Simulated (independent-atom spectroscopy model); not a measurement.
# Microprobe k-ratios of Sb₂Ru

Material: Sb₂Ru, density 9.063 g/cm³ (from a cell in the Crystallography Open Database). Simulated microprobe data: single-scattering Monte Carlo (8000 tracks, Dirac elastic cross sections, Joy-Luo stopping), k-ratios against notional pure-element standards, absorption on the way out, no fluorescence or Coster-Kronig feeding. H to Be give no line.

Input settings:

```yaml
task: "epma"
elements: ["Sb", "Ru"]
counts: [2, 1]
density: 9.063   # g/cm^3
beam_energy: 25.0   # keV
take_off_angle: 40   # deg
```

Beam 25 keV at normal incidence, take-off angle 40°.

```
 line  mass share (%)  k-ratio  k / mass fraction  escaping fraction  mean depth (nm)
Sb Lα            70.7    0.597               0.84               0.68              430
Ru Lα            29.3    0.263               0.90               0.62              450
```

Run: 1.0 s of CPU time on 1 thread of Intel(R) Xeon(R) Processor @ 2.60GHz (shared host), peak memory 0.87 GiB. The time includes the standards where they had not yet been cached.
